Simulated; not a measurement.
**PIr2: stiffness from a series of strains**

```xyz
3
Lattice="0.0000 2.7675 2.7675 2.7675 0.0000 2.7675 2.7675 2.7675 0.0000" Properties=species:S:1:pos:R:3 pbc="T T T"
P     0.0000    0.0000    0.0000
Ir    1.3838    1.3838    1.3838
Ir    4.1513    4.1513    4.1513
```

Atoms are numbered in the order listed.

The geometry is COD entry 1011371, unchecked; take it as a test cell.

Spin polarisation is left out, and whether a magnetic state lies lower isn't shown here.

No spin–orbit coupling, which matters for the heavy atoms here.

Level of theory: DFT, LDA, all-electron LAPW, scalar-relativistic.

Settings: a Γ-centred 11×11×11 k mesh, Fermi–Dirac smearing of 0.05 eV, basis error target 1 meV/atom, no spin polarisation.

The strain is applied along the Cartesian axes of the cell as listed (the other components stay zero). Fractional coordinates are held (clamped ions).

σ is the change of stress from the unstrained cell, whose pressure is -4.79 GPa (positive in compression); in σ tension is positive, so slopes are stress–strain coefficients at that pressure. In a metal the k mesh adds noise.

Only quantities that a quadratic follows smoothly over the whole series are listed; rougher ones are left out.

```tsv
εzz	σzz (GPa)	σxx (GPa)
-0.0200	-13.52	-2.83
0.0000	0.00	0.00
0.0100	5.85	1.29
0.0200	11.15	2.51
```

Question: Fit the series and read off the stiffness at zero strain.

Answer: Least-squares fits y = p0 + p1 x + p2 x² to the rows give σzz (GPa): p1 = 617, p2 = -2900; σxx (GPa): p1 = 133, p2 = -400. So C11 = 617 GPa and C12 = 133 GPa, which gives B = (C11 + 2 C12)/3 = 294 GPa.

Question: One run, at εzz = -0.0100, is withheld. Predict its row.

Answer: The fits give -6.47, -1.38; the run gave -6.44, -1.37.

Timing: 5 timed runs behind this (inputs of 3 atoms) took 56 to 78 s of wall time each (median 57 s), on one thread of AMD EPYC 7R32 (Zen 2) or Intel Xeon 6975P-C (Granite Rapids). Launch command: `dft run input.yaml --threads 1 --pin off --max-ram 4096MiB --backend cpu --events-out ev --progress --plain --runs-dir out`. The hosts were shared, and the program was a development build.
